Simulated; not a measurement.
FGe:
```
CELL_PARAMETERS angstrom
      4.16883     0.00000     0.00000
     -2.08442     3.61031     0.00000
      0.00000     0.00000    34.00000
ATOMIC_POSITIONS crystal
  Ge 0.33333 0.66667 0.49119
  Ge 0.66667 0.33333 0.50881
  F  0.33333 0.66667 0.43989
  F  0.66667 0.33333 0.56011
```
The layer is periodic in x and y and isolated along z.

Relaxed with r²SCAN+D4. Special points in fractions of this cell's reciprocal vectors: Γ (0.000, 0.000, 0.000); M (0.500, 0.000, 0.000); K (0.333, 0.333, 0.000).

**Question.** List the band energies nearest the valence-band maximum at these points for r²SCAN+D4 in a plane-wave PAW code.

**Answer.** In eV from the valence-band maximum; about four levels below and three above (degenerate sets whole), none deeper than 8.9 eV; points with the same levels are listed once.

```json
[
 {"k": "Γ", "below": "-4.29 -4.29 0.00 0.00", "above": "0.38 2.50 4.32 4.32"},
 {"k": "M", "below": "-4.31 -4.11 -3.67 -1.20", "above": "1.84 4.23 5.40"},
 {"k": "K", "below": "-4.41 -3.87 -3.87 -2.32", "above": "5.04 5.04 6.31 6.31"}
]
```

Space group P-3m1 (capped honeycomb (chair)-type). The layer was typed in or built on a layer type; whether it exists free-standing was not checked. Symmetry was held in the r²SCAN+D4 relaxation; its stability against distortions is not shown here. Scalar-relativistic: spin–orbit coupling is off unless named, which matters more the heavier the elements.

Potentials: the later of the program's two PAW sets.
